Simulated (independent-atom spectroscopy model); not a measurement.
La₂Zn₆Ge₃: electron backscattering and penetration

Material: La₂Zn₆Ge₃, density 6.904 g/cm³ (from a cell in the Crystallography Open Database). Monte Carlo simulation with 6000 electron tracks, free-atom Dirac elastic cross sections and the Joy-Luo stopping power; no straggling, secondaries or channelling.

Input settings:

```yaml
task: "sem"
elements: ["La", "Zn", "Ge"]
counts: [2, 6, 3]
density: 6.904   # g/cm^3
beam_energy: [3, 7, 10]   # keV
tilt: 45   # deg
```

Beam tilt 45° from the normal.

| beam (keV) | backscatter coefficient | mean exit energy / beam energy | depth holding 99 % of tracks (nm) | median deposition depth (nm) | radius holding 90 % of exits (nm) |
| --- | --- | --- | --- | --- | --- |
| 3 | 0.44 | 0.72 | 65 | 17 | 38 |
| 7 | 0.45 | 0.75 | 240 | 64 | 140 |
| 10 | 0.46 | 0.75 | 410 | 110 | 240 |

Run: 0.71 s of CPU time on 1 thread of Intel(R) Xeon(R) Processor @ 2.60GHz (shared host), peak memory 0.87 GiB.
